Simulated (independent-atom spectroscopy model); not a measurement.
**X-ray fluorescence of LaGd₃Cl₄O₄**

Material: LaGd₃Cl₄O₄, density 6.168 g/cm³ (from a DFT-relaxed cell). Calculated with the Sherman equation for a thick sample under monochromatic light: primary fluorescence only, ideal detector. Only a fixed set of main lines is modelled (Kα, Kβ; from Sc Lℓ, Lη, Lα, Lβ1-4,6,15, Lγ1-3; from Gd Mα and Mβ, which are rough), and Siegbahn partners within 80 eV are merged at their weighted mean. Lines under 1 keV or 0.3 % are left out.

Conditions: 15 keV photons, incidence 45°, take-off 45° from the surface.

| energy (keV) | assignment | relative intensity | depth (μm) |
| --- | --- | --- | --- |
| 1.185 | Gd Mα1,2 | 0.63 | 0.41 |
| 2.622 | Cl Kα1,2 | 2.1 | 0.83 |
| 4.121 | La Lℓ | 0.32 | 1.9 |
| 4.649 | La Lα1,2 | 10.7 | 2.5 |
| 5.042 | La Lβ1 | 7.3 | 3.0 |
| 5.062 | La Lβ4 | 1.5 | 3.0 |
| 5.143 | La Lβ3 | 2.3 | 3.1 |
| 5.362 | Gd Lℓ | 4.2 | 3.4 |
| 5.384 | La Lβ2,15 | 2.4 | 3.4 |
| 5.792 | La Lγ1 | 1.4 | 3.3 |
| 6.050 | Gd Lη | 1.7 | 3.3 |
| 6.054 | Gd Lα1,2 | 100.0 | 3.3 |
| 6.069 | La Lγ2,3 | 0.97 | 3.3 |
| 6.687 | Gd Lβ4 | 14.1 | 3.9 |
| 6.713 | Gd Lβ1 | 72.1 | 3.9 |
| 6.832 | Gd Lβ3 | 21.0 | 4.0 |
| 6.867 | Gd Lβ6 | 1.2 | 4.1 |
| 7.102 | Gd Lβ2,15 | 22.3 | 4.3 |
| 7.790 | Gd Lγ1 | 11.0 | 3.4 |
| 8.098 | Gd Lγ2,3 | 6.6 | 3.1 |

The depth is the 1/e sampling depth of each line in this geometry.

No peak is listed for O: its lines are not excited, lie outside the range or fall under the cut.
